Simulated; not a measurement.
CdGa2Se4 in space group I-4 (No. 82; Cd on 2a, Ga on 2d, Ga on 2b, Se on 8g), PBEsol in a plane-wave PAW code. The conduction-band minimum lies at Γ, with 1 equivalent valley. Second derivatives d²E/dk² of the lowest band at one valley (eV·Å²), along Cartesian directions:

| direction | d²E/dk² |
|---|---|
| [100] | 66.84 |
| [010] | 66.84 |
| [001] | 42.47 |
| [110] | 66.79 |
| [101] | 54.63 |
| [011] | 54.63 |

Task: Find the principal effective masses, the density-of-states mass and the conductivity mass.

Result: Off-diagonal terms follow from H_xy = H[110] − (H_xx + H_yy)/2, and m*/mₑ = 7.620 eV·Å² over each eigenvalue: 0.11, 0.11, 0.18. One valley's DOS mass (m₁m₂m₃)^(1/3) = 0.13, conductivity mass 3/(Σ 1/mᵢ) = 0.13 mₑ.

Task: What effective density of states Nc follows at 300 K for parabolic valleys?

Result: Nc = 2.509e19 × 1 × (0.13)^(3/2) ≈ 1.2e18 cm⁻³.

The workflow started from a Materials Project entry (that database holds measured and hypothetical structures alike); the Crystallography Open Database files this formula in space group No. 82, but the cells were not matched. Its standing as an ambient phase is unchecked. The cell was relaxed with PBEsol under the symmetry of its start; whether a distortion lowers the energy is not shown. Scalar-relativistic: spin–orbit coupling is off unless named, which matters more the heavier the elements.

Potentials: the later of the program's two PAW sets.

Edges and masses are those of Kohn–Sham bands, whose gap is no quasiparticle gap.
